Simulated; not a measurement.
Li2O2 in space group P6_3/mmc (No. 194; Li on 2a, Li on 2c, O on 4f), the unnamed program at the PBEsol level (PAW). The conduction-band minimum lies at Γ, with 1 equivalent valley. Second derivatives d²E/dk² of the lowest band at one valley (eV·Å²), along Cartesian directions:

| direction | d²E/dk² |
|---|---|
| [100] | 3.545 |
| [010] | 3.545 |
| [001] | 18.35 |
| [110] | 3.545 |
| [101] | 10.95 |
| [011] | 10.95 |

Q: Find the principal effective masses, the density-of-states mass and the conductivity mass.

A: Off-diagonal terms follow from H_xy = H[110] − (H_xx + H_yy)/2, and m*/mₑ = 7.620 eV·Å² over each eigenvalue: 0.42, 2.1, 2.1. One valley's DOS mass (m₁m₂m₃)^(1/3) = 1.2, conductivity mass 3/(Σ 1/mᵢ) = 0.90 mₑ.

Q: What effective density of states Nc follows at 300 K for parabolic valleys?

A: Nc = 2.509e19 × 1 × (1.2)^(3/2) ≈ 3.3e19 cm⁻³.

The first step of the workflow began from a Materials Project structure, measured or hypothetical; the Crystallography Open Database files this formula in space group No. 194, but the cells were not matched. Its standing as an ambient phase is unchecked. The PBEsol relaxation kept the symmetry of its start; whether a distortion lowers the energy is not shown.

Potentials: the later of the program's two PAW sets.

Edges and masses are those of Kohn–Sham bands, whose gap is no quasiparticle gap.
